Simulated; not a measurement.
An input:

Input:
```yaml
crystal:
  lattice:
    - [5.2785398627, 0.0, 0.0]
    - [0.0, 5.2785398627, 0.0]
    - [0.0, 0.0, 5.2785398627]
  atoms:
    - { symbol: S, position: [0.0, 0.0, 0.0] }
    - { symbol: S, position: [0.5, 0.5, 0.5] }
    - { symbol: Au, position: [0.25, 0.25, 0.75] }
    - { symbol: Au, position: [0.25, 0.75, 0.25] }
    - { symbol: Au, position: [0.75, 0.75, 0.75] }
    - { symbol: Au, position: [0.75, 0.25, 0.25] }
kpoints:
  mp_grid: { grid: [5, 5, 5] }
  band_path:
    path:
      - [[0.0, 0.0, 0.0], [0.0, 0.5, 0.0], [0.5, 0.5, 0.0], [0.0, 0.0, 0.0], [0.5, 0.5, 0.5], [0.0, 0.5, 0.0]]  # Γ-X-M-Γ-R-X
      - [[0.5, 0.5, 0.5], [0.5, 0.5, 0.0]]  # R-M
      - [VBM, CBM]
    npoints: 18
hamiltonian:
  xc: r2scan
  pseudopotentials: { paw: { folder: ./paw }, kind: paw }
scf:
  n_extra_bands: 12
  convergence: { dr2_threshold: 0.0000000001 }
  occupations: { method: fixed }
checkpoint: { write: static.run }
output:
  forces: true
  stress: true
  eigenvalues: true
  cutoff_correction: 700 eV
  dos:
    e_range: [-15.0, 12.0]
    de: 0.05
    nscf_kmesh: { grid: [8, 8, 8] }
    projected: { site_lists: { cell: [Au, S] } }
```

Q: How many symmetry operations and irreducible k-points will the run report?

A: 48 operations, 10 of 125 k-points.

Q: With a cutoff of 500 eV, how many plane waves at Γ?

A: 3743.

It took around 2.9 core-minutes (rough) on shared server cores.

Space group Pn-3m. The first step of the workflow began from a Materials Project structure, measured or hypothetical; the Crystallography Open Database files this formula in space group No. 224, but the cells were not matched. Whether it is the stable phase at ambient conditions was not checked. The cell was relaxed with r²SCAN under the symmetry of its start; its stability against distortions is not shown here. Spin–orbit coupling is left out wherever it is not named.

Potentials: the earlier of the program's two PAW sets. The files were generated under PBE; for other functionals the program regenerates the frozen cores, and for LDA and PBEsol the local potential too.

The program is a plane-wave DFT code.
